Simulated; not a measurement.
Ta$_{2}$O$_{5}$ (space group Pmmn)

```
CELL_PARAMETERS angstrom
      3.83841     0.00000     0.00000
      0.00000    12.99310     0.00000
      0.00000     0.00000     3.86860
ATOMIC_POSITIONS crystal
  Ta 0.00000 0.14617 0.02128
  Ta 0.00000 0.85383 0.02128
  Ta 0.50000 0.35383 0.97872
  Ta 0.50000 0.64617 0.97872
  O  0.50000 0.18516 0.00198
  O  0.50000 0.81484 0.00198
  O  0.00000 0.31484 0.99802
  O  0.00000 0.68516 0.99802
  O  0.00000 0.85058 0.50732
  O  0.00000 0.14942 0.50732
  O  0.50000 0.64942 0.49268
  O  0.50000 0.35058 0.49268
  O  0.50000 0.50000 0.99543
  O  0.00000 0.00000 0.00457
```

Equation-of-state scan: isotropic scaling of the cell above, V₀ being its volume. The atoms relax within the cell's symmetry.

All values below come from PBEsol (plane waves to 420 eV, PAW, scalar-relativistic). k mesh 7×2×7 (Γ-centred), Fermi-Dirac smearing 0.05 eV. The energy includes the smearing's −TS. Compression counts positive. Spin-orbit coupling is left out, though Ta is heavy. Ta2O5 is run without spin polarisation. Ta2O5 was relaxed with its symmetry unable to fall. This structure of Ta2O5 comes from the Materials Project and wasn't matched to a measured cell, so whether it has been observed is unchecked. The zero of ΔE is the relaxed starting cell.

Question: What ΔE (meV/atom) and P (GPa) does the calculation give at V/V₀ = 0.840, 0.867, 0.893, 0.920, 1.027, 1.080, 1.133, 1.160?

Answer: 
| V/V₀ | ΔE (meV/atom) | P (GPa) |
|---|---|---|
| 0.840 | 321.0 | 51.3 |
| 0.867 | 215.1 | 41.1 |
| 0.893 | 132.1 | 31.3 |
| 0.920 | 71.0 | 22.2 |
| 1.027 | 6.2 | -5.2 |
| 1.080 | 49.2 | -13.0 |
| 1.133 | 121.4 | -18.1 |
| 1.160 | 165.1 | -20.0 |

(A scan under strain: stresses follow from slopes of the energy per volume, elastic moduli from its curvatures.)
